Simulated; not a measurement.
Input:

TiPbO3:
```xyz
5
Lattice="3.8846 0.0000 0.0000 0.0000 3.8846 0.0000 0.0000 0.0000 3.8846" Properties=species:S:1:pos:R:3 pbc="T T T"
Ti     1.9423     1.9423     1.9423
Pb     0.0000     0.0000     0.0000
O      1.9423     0.0000     1.9423
O      0.0000     1.9423     1.9423
O      1.9423     1.9423     0.0000
```

This is the LDA-relaxed structure.

### Question
All from LDA in a plane-wave PAW code, unless another level is named. Give the bulk modulus (Birch–Murnaghan fit).

### Answer
206 GPa.

### Question
And the elastic constants (relaxed ions, GPa)?

### Answer
C11 = 348, C12 = 135, C44 = 105.

Space group Pm-3m (cubic perovskite). This is a known high-temperature phase of the composition, computed here at zero pressure and temperature. The LDA relaxation kept the symmetry of its start. At this level the phase is dynamically unstable (imaginary phonons). No spin polarisation was allowed. Scalar-relativistic: spin–orbit coupling is off unless named, which matters more the heavier the elements.

Potentials: the earlier of the program's two PAW sets. The files were generated under PBE; for other functionals the program regenerates the frozen cores, and for LDA and PBEsol the local potential too.
